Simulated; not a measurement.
Input:

Input:
```yaml
crystal:
  lattice:
    - [0.0, 3.270437315, 3.270437315]
    - [3.270437315, 0.0, 3.270437315]
    - [3.270437315, 3.270437315, 0.0]
  atoms:
    - { symbol: Sn, position: [0.5, 0.5, 0.5] }
    - { symbol: Sn, position: [0.75, 0.75, 0.75] }
kpoints:
  mp_grid: { grid: [11, 11, 11] }
  band_path:
    path:
      - [[0.0, 0.0, 0.0], [0.5, 0.0, 0.5], [0.625, 0.25, 0.625]]  # Γ-X-U
      - [[0.375, 0.375, 0.75], [0.0, 0.0, 0.0], [0.5, 0.5, 0.5], [0.5, 0.25, 0.75], [0.5, 0.0, 0.5]]  # K-Γ-L-W-X
    npoints: 18
basis: { xc_grid: 2 }
hamiltonian:
  xc: pbesol
  pseudopotentials: { kind: paw }
scf:
  n_extra_bands: 8
  convergence: { dr2_threshold: 0.0000000001 }
  occupations: { method: gaussian, width: 0.1 }
checkpoint: { write: metal.run }
output:
  forces: true
  stress: true
  eigenvalues: true
  cutoff_correction: 700 eV
  dos:
    e_range: [-15.0, 12.0]
    de: 0.05
    nscf_kmesh: { grid: [16, 16, 16] }
    projected: { site_lists: { cell: [Sn] } }
```

Output (shortened):

```
Pseudopotential: Sn, paw, valence charge 14
Functional definition: PBEsol
Crystal: 2 atoms, lattice volume = 69.960 Å³
Basis set: ecut = 420 eV, 1363 PW (Γ), exchange–correlation on 64×64×64 points (8 copies of the dense FFT grid, shifted against one another)
Bands: 22, of which v1, the nominal top of the filled ones, is band 14 counted from 1 (13 counted from 0)
Symmetry: 48 space group operations
Space group: Fd-3m (ITA 227), of the structure as read, at distance tolerance 4.1e-5 Å
k-points: 56 of 1331
SCF iter   1: F=—  HF=-11899.509580 eV  |F-HF|=—  |Δ(HF+E_count)|=         —  Δρ=2.38e-3  dr2=4.54e-3  ethr=1.77e-3  ⟨swp⟩=7.1  Hψ=6733  notcnv=0  defer=14
preconditioner: auto → Kerker (q_TF=auto, 2.342 Å⁻¹)
SCF iter   2: F=—  HF=-11899.506943 eV  |F-HF|=—  |Δ(HF+E_count)|=   2.64e-3  Δρ=1.58e-3  dr2=2.45e-3  ethr=1.62e-5  ⟨swp⟩=1.3  Hψ=1715  notcnv=0  defer=21
SCF iter   3: F=—  HF=-11899.506814 eV  |F-HF|=—  |Δ(HF+E_count)|=   1.29e-4  Δρ=8.31e-4  dr2=4.03e-4  ethr=8.76e-6  ⟨swp⟩=2.0  Hψ=1842  notcnv=0  defer=21
SCF iter   4: F=—  HF=-11899.506793 eV  |F-HF|=—  |Δ(HF+E_count)|=   2.11e-5  Δρ=4.82e-4  dr2=2.66e-4  ethr=1.44e-6  ⟨swp⟩=2.0  Hψ=1842  notcnv=0  defer=21
SCF iter   5: F=—  HF=-11899.506791 eV  |F-HF|=—  |Δ(HF+E_count)|=   1.18e-6  Δρ=2.27e-4  dr2=6.27e-5  ethr=9.50e-7  ⟨swp⟩=3.0  Hψ=1922  notcnv=0  defer=21
SCF iter   6: F=—  HF=-11899.506799 eV  |F-HF|=—  |Δ(HF+E_count)|=   7.45e-6  Δρ=5.99e-5  dr2=4.33e-6  ethr=2.24e-7  ⟨swp⟩=2.5  Hψ=1550  notcnv=0  defer=21
SCF iter   7: F=—  HF=-11899.506799 eV  |F-HF|=—  |Δ(HF+E_count)|=   2.23e-7  Δρ=6.74e-6  dr2=6.18e-8  ethr=1.55e-8  ⟨swp⟩=3.0  Hψ=1844  notcnv=0  defer=21
SCF iter   8: F=—  HF=-11899.506799 eV  |F-HF|=—  |Δ(HF+E_count)|=   4.14e-7  Δρ=1.28e-6  dr2=1.01e-9  ethr=2.21e-10  ⟨swp⟩=3.0  Hψ=1881  notcnv=0  defer=21
SCF iter   9: F=-11899.506799 eV  HF=-11899.506799 eV  |F-HF|=3.09e-11  |Δ(HF+E_count)|=  6.20e-10  Δρ=2.73e-7  dr2=3.86e-11  ethr=1.00e-12  ⟨swp⟩=8.1  Hψ=6774  notcnv=0
SCF 1 converged in 9 iterations: F = -11899.506799 eV  dr2 = 3.86e-11
NSCF: frozen V_eff on 110 k-points
NSCF: frozen V_eff on 145 k-points
SCF converged after 9 iterations
Free energy (F): -11899.506799 eV
Harris-Foulkes:  -11899.506799 eV  (|F-HF|=3.09e-11)
Internal energy: -11899.505310 eV  (E = F + TS)
E sigma→0 (E₀):  -11899.506055 eV
Entropy (-TS):   -0.001489 eV (-0.744 meV/atom)
Estimated correction to a cutoff of 700 eV: -0.001902 eV
Fermi energy:    7.348728 eV
--- Per-component energies (eV) ---
  E_band       = -258.251426
  E_kinetic    = 374.976312
  E_local      = -2333.752577  (includes V_loc(G=0)·N_el)
  E_nonlocal   = -60.446764
  E_hartree    = 1333.752750
  E_xc         = -757.334751
  E_vxc        = -192.605733  (∫ρ·V_xc dr)
  E_paw        = -8132.913455  (= ΣΔE_a)
  E_vpaw       = -713.927803  (= ΣTr[D̂ρ^β])
  E_aug_tail   = -0.000001  (compensation charges beyond the density's cutoff)
  E_ewald      = -2324.356505
  E_core_change = 0.569680  (= ΣΔE_core)
  E_smearing   = -0.001489  (= −TS)
  E_closure    = 0.000000  (closes the sum)
  Σ components = -11899.506799   (vs F -11899.506799, Δ=0.00e0)
  [band-id]    e_kinetic+e_local+e_nonlocal+2·e_hartree+e_vxc+e_vpaw+e_augmentation_tail = -258.251065   (vs E_band -258.251426, Δ=3.60e-4)
--- Forces (eV/Å), atoms counted from 1 ---
  atom   1  Sn     0.00000000     0.00000000     0.00000000
  atom   2  Sn     0.00000000     0.00000000     0.00000000
  max |Σ_I F_I| component: 5.09e-17 eV/Å
--- Stress (GPa, compression-positive) ---
       -0.005909       0.000000       0.000000
        0.000000      -0.005909       0.000000
        0.000000       0.000000      -0.005909
  P = ⅓ Tr σ = -0.0059 GPa (-0.059 kbar)
--- Band table (eV; the first three rows and the last of 56) ---
  k-point 0: bands = ["-14.2006", "-14.2006", "-14.2006", "-14.1429", "-14.1429", "-13.8509", "-13.8509", "-13.8509", "-13.8439", "-13.8439", "-3.0947", "6.5244", "7.4655", "7.4655", "7.4655", "9.5258", "9.5258", "9.5258", "12.2208", "15.2819", "15.2819", "15.6148"]
  k-point 1: bands = ["-14.2067", "-14.2067", "-14.1987", "-14.1347", "-14.1347", "-13.8658", "-13.8658", "-13.8533", "-13.8304", "-13.8304", "-3.0164", "5.6269", "7.3059", "7.3059", "7.8407", "9.7314", "9.7314", "9.8473", "12.6561", "14.6214", "14.6214", "15.2956"]
  k-point 2: bands = ["-14.2175", "-14.2175", "-14.1934", "-14.1180", "-14.1180", "-13.8828", "-13.8828", "-13.8599", "-13.8170", "-13.8170", "-2.7856", "4.3066", "6.9794", "6.9794", "7.8100", "10.1450", "10.1450", "10.8182", "13.4544", "14.1896", "14.1896", "15.1068"]
  k-point 55: bands = ["-14.2683", "-14.2610", "-14.0873", "-14.0458", "-14.0126", "-13.9868", "-13.9767", "-13.9411", "-13.7678", "-13.7606", "-0.3166", "0.2777", "4.2196", "4.7099", "9.9874", "11.0199", "11.5788", "11.6442", "15.4606", "16.3838", "17.3431", "18.0463"]
```

Cost: roughly 25 core-seconds on shared cores.

This is a known low-temperature phase of the composition, computed here at zero pressure and temperature. Symmetry was held in the PBEsol relaxation; whether a distortion lowers the energy is not shown. Scalar-relativistic: spin–orbit coupling is off unless named, which matters more the heavier the elements.

Potentials: the later of the program's two PAW sets.

The program is a plane-wave DFT code.
